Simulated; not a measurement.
The relaxed structure here is a generated cell of TaS2: the first start was made by placing the elements on the sites of a structure type, and the end was not matched to a known phase here, so it may be hypothetical. Known forms of TaS2 include space group No. 164.

One stationary structure of TaS2. Method: PBE (plane waves to 420 eV, PAW, scalar-relativistic).

```cif
data_S4Ta2
_chemical_formula_sum 'S4 Ta2'
_space_group_name_H-M_alt 'P 1'
_space_group_IT_number 1
_cell_length_a 5.10020
_cell_length_b 5.10020
_cell_length_c 5.10020
_cell_angle_alpha 60.000
_cell_angle_beta 60.000
_cell_angle_gamma 60.000
loop_
_space_group_symop_operation_xyz
  'x, y, z'
loop_
_atom_site_label
_atom_site_type_symbol
_atom_site_fract_x
_atom_site_fract_y
_atom_site_fract_z
_atom_site_occupancy
S1 S 0.62500 0.62500 0.62500 1
S2 S 0.12500 0.62500 0.62500 1
S3 S 0.62500 0.12500 0.62500 1
S4 S 0.62500 0.62500 0.12500 1
Ta1 Ta 0.25000 0.25000 0.25000 1
Ta2 Ta 0.00000 0.00000 0.00000 1
```

Find the space group and the Wyckoff positions (tolerance 0.01 Å).

Space group Fd-3m, origin choice 1 (No. 227); a = b = c = 7.2128 Å, α = β = γ = 90.00°

```tsv
atom	site	symmetry	x	y	z
S	16c	.-3m	0.1250	0.1250	0.1250
Ta	8b	-43m	0.5000	0.5000	0.5000
```

This is the cubic Laves (MgCu2 type).

Give the shortest distances between elements (the closest pairs, up to four, under 3.6 Å).

S–S 2.55 Å; S–Ta 2.99 Å; Ta–Ta 3.12 Å.

```json
{
  "volume_per_atom": "15.63 Å³",
  "band_gap": "no gap (metallic)",
  "Density of states at the Fermi level": "about 0.73 states/eV/atom (0.05 eV Fermi–Dirac broadening, 11×11×11 k-mesh)"
}
```

No spin polarisation in the result.

The run could not lose the symmetry of its start, so the end can be a saddle point.

All atoms sit on sites fixed by symmetry, so only the cell could relax.
